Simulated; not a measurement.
Q: InP (wurtzite, P6_3mc) is relaxed with PBEsol (plane waves, PAW). What lattice parameters of the conventional cell result?

A: a = 4.149 Å, c = 6.809 Å.

Q: Is it a metal or does it have a gap at this level?

A: A gap of 0.64 eV, direct.

The workflow started from a Materials Project entry (that database holds measured and hypothetical structures alike); the Crystallography Open Database copy checked does not list it. It is not the phase usual at ambient conditions (space group No. 216). The cell was relaxed with PBEsol under the symmetry of its start; whether a distortion lowers the energy is not shown. Scalar-relativistic: spin–orbit coupling is off unless named, which matters more the heavier the elements.

Potentials: the later of the program's two PAW sets.
